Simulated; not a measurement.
An input:

Input:
```yaml
crystal:
  lattice:
    - [2.0690014894, 1.1945385668, 9.847]
    - [-2.0690014894, 1.1945385668, 9.847]
    - [0.0, -2.3890771337, 9.847]
  atoms:
    - { symbol: Se, position: [0.0, 0.0, 0.0] }
    - { symbol: Bi, position: [0.601435, 0.601435, 0.601435] }
    - { symbol: Bi, position: [0.398565, 0.398565, 0.398565] }
    - { symbol: Se, position: [0.215429, 0.215429, 0.215429] }
    - { symbol: Se, position: [0.784571, 0.784571, 0.784571] }
    - { symbol: H, position: [0.165668, 0.165668, 0.165668] }
kpoints:
  mp_grid: { grid: [7, 7, 7] }
basis: { xc_grid: 2 }
hamiltonian:
  xc: lda
  pseudopotentials: { paw: { folder: ./paw }, kind: paw }
scf:
  occupations: { method: gaussian, width: 0.05 }
relax:
  f_tol: 0.02
  max_steps: 150
  cell: {}
output: { eigenvalues: true }
```

Problem. How many symmetry operations and irreducible k-points will the run report?

Solution. 6 operations, 44 of 343 k-points.

Problem. With a cutoff of 420 eV, how many plane waves at Γ?

Solution. 2811.

It took very roughly 6 core-minutes on shared server cores.

Space group R3m. The start of the workflow was typed in or built on a structure type; neither database checked (COD, Materials Project) lists it. Whether it is the stable phase at ambient conditions was not checked. The LDA relaxation kept the symmetry of its start; whether a distortion lowers the energy is not shown. A crystal of weakly bound layers computed without a dispersion correction: the cell and the soft elastic constants depend strongly on that. Scalar-relativistic: spin–orbit coupling is off unless named, which matters more the heavier the elements.

Potentials: the earlier of the program's two PAW sets. The files were generated under PBE; for other functionals the program regenerates the frozen cores, and for LDA and PBEsol the local potential too.

The program is a plane-wave DFT code.
